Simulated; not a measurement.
BeSe (NiAs type, P6_3/mmc) under volume change, LDA in a plane-wave PAW code, shape and atoms relaxed at each volume.

```json
[
 {"V (Å³/atom)": "12.830", "E − E(relaxed) (meV/atom)": "41.4", "P (GPa)": "11.30", "gap on the k-mesh (eV)": "0.41"},
 {"V (Å³/atom)": "13.253", "E − E(relaxed) (meV/atom)": "17.4", "P (GPa)": "6.95", "gap on the k-mesh (eV)": "0.44"},
 {"V (Å³/atom)": "13.676", "E − E(relaxed) (meV/atom)": "4.1", "P (GPa)": "3.22", "gap on the k-mesh (eV)": "0.47"},
 {"V (Å³/atom)": "14.099", "E − E(relaxed) (meV/atom)": "0.0", "P (GPa)": "0.00", "gap on the k-mesh (eV)": "0.49"},
 {"V (Å³/atom)": "14.522", "E − E(relaxed) (meV/atom)": "3.8", "P (GPa)": "-2.77", "gap on the k-mesh (eV)": "0.52"},
 {"V (Å³/atom)": "14.945", "E − E(relaxed) (meV/atom)": "14.3", "P (GPa)": "-5.17", "gap on the k-mesh (eV)": "0.53"},
 {"V (Å³/atom)": "15.368", "E − E(relaxed) (meV/atom)": "30.7", "P (GPa)": "-7.23", "gap on the k-mesh (eV)": "0.55"}
]
```

Question: What does a third-order Birch–Murnaghan fit give for V₀, B₀ and B′?

Answer: V₀ = 14.10 Å³/atom, B₀ = 99.4 GPa, B′ = 3.9.

Question: How does the gap respond to pressure near equilibrium?

Answer: dE_g/d ln V ≈ 0.7 eV, so dE_g/dP = −(dE_g/d ln V)/B₀ ≈ -7.5 meV/GPa (for the gap sampled on this mesh).

This is a known high-pressure phase of the composition, computed here at zero pressure and temperature. The cell was relaxed with LDA under the symmetry of its start. At this level the phase is dynamically unstable (imaginary phonons). Scalar-relativistic: spin–orbit coupling is off unless named, which matters more the heavier the elements.

Potentials: the later of the program's two PAW sets.
